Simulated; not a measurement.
## YHg2: course of a relaxation

All numbers below come from DFT PBEsol, scalar-relativistic, plane waves, PAW. (420 eV cutoff, 12×12×14 k-mesh, Gaussian smearing of 0.10 eV, no spin polarisation)

What was changed: relaxed at 25 GPa.

Spin–orbit coupling is left out, which can shift energies with elements as heavy as these.

Other phases may be more stable at this pressure.

Command:

```bash
dft run input.yaml --threads 1 --pin off --max-ram 2560MiB --backend cpu --events-out ev --progress --plain --runs-dir out
```

Input:

```yaml
crystal:
  lattice:
    - [4.6062188251, 0.0, 0.0]
    - [-2.3031094126, 3.989102518, 0.0]
    - [0.0, 0.0, 3.0554700929]
  atoms:
    - { symbol: "Y", position: [0.0, 0.0, 0.0] }
    - { symbol: Hg, position: [0.3333333333, 0.6666666667, 0.5] }
    - { symbol: Hg, position: [0.6666666667, 0.3333333333, 0.5] }
basis:
  ecutwfc: 420
kpoints:
  mp_grid: { grid: [12, 12, 14] }
hamiltonian:
  xc: pbesol
scf:
  occupations: { method: gaussian, width: 0.1 }
output:
  forces: true
  stress: true
  eigenvalues: true
relax:
  adjacent_minimum: "off"
  f_tol: 0.008
  max_steps: 50
  cell: { stress_tol: 0.08, p_target: 25.0 }
```

F is the free energy. Steps run on the plane waves of an earlier cell, but the last one, and at times one on the way, on a freshly chosen basis, so a repeated geometry can differ a little in energy. The relaxation lowers the enthalpy F + PV at the target pressure, so F itself can rise.

Steps:

```tsv
step	F − F(1) (eV)	largest force component (eV/Å)	V (Å³/atom)	P (GPa)
1	0.0000	0.000	18.714	25.11
2	0.1366	0.000	18.401	25.89
3	-0.0086	0.000	18.691	23.85
4	0.0602	0.000	18.541	25.46
5	0.0434	0.000	18.577	24.99
6	0.0435	0.000	18.577	24.99
```

Relaxed structure:

```yaml
crystal:
  lattice:
    - [4.64801, 0.00000, 0.00000]
    - [-2.32401, 4.02530, 0.00000]
    - [0.00000, 0.00000, 2.97867]
  atoms:
    - { symbol: Y, position: [0.00000, 0.00000, 0.00000] }
    - { symbol: Hg, position: [0.33333, 0.66667, 0.50000] }
    - { symbol: Hg, position: [0.66667, 0.33333, 0.50000] }
```

Symmetry: P6/mmm, No. 191, hexagonal system. The conventional cell has a = 4.648 Å, b = 4.648 Å, c = 2.979 Å, α = 90.00°, β = 90.00°, γ = 120.00°. Y (site symmetry 6/mmm) has 2 Y at 2.98 Å and 12 Hg at 3.07 Å as nearest neighbours. Hg (site symmetry -6m2) has 5 Hg at 2.68 to 2.98 Å and 6 Y at 3.07 Å as nearest neighbours.

The run converged. The run took 78 s on 1 thread of Arm Neoverse V1, with other jobs on the host, peak memory 0.48 GiB.